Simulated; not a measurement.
Input:

SiSe$_{2}$ (SiS2 type, space group Ibam)

```
SiSe2
1.0
   -3.30744     5.63456     2.96628
    3.30744    -5.63456     2.96628
    3.30744     5.63456    -2.96628
Se Si
4 2
Cartesian
  2.05619   4.39667   0.00000
 -2.05619   4.39667   2.96628
  5.36364   1.23789   0.00000
  1.25125   1.23789   2.96628
  0.00000   0.00000   1.48314
  0.00000   0.00000   4.44942
```

In this cell atom 4 (Se, nearest neighbour Si at 2.302 Å; its periodic images, 5.9 Å or more away, move with it) is moved by u·(1.000, 0.000, 0.000) + v·(0.000, 1.000, 0.000); the rest is frozen.

These are PBE (plane waves to 420 eV, PAW, scalar-relativistic) values and carry that method's errors. k mesh 6×6×6 (Γ-centred), Fermi-Dirac smearing 0.05 eV. E stands for the smeared free energy. SiSe2 was relaxed with its symmetry unable to fall. SiSe2 does crystallise in this type, as chains of edge-sharing tetrahedra, but PBE without a dispersion correction holds the chains too far apart, so the cell is too large across them. The zero of ΔE is the undisplaced structure. Axes are in Å.

The scan covers u from -0.580 to 0.580 Å in 5 points and v from -0.580 to 0.580 Å in 5 points.

In which direction of the plane is the atom held most weakly?

135° from u towards v.

What are the two principal curvatures of the energy at the centre?

1.2 and 14.9 eV/Å².

(For displaced atoms, the force is minus the slope of the energy, and its curvature is a force constant, which sets phonon frequencies.)
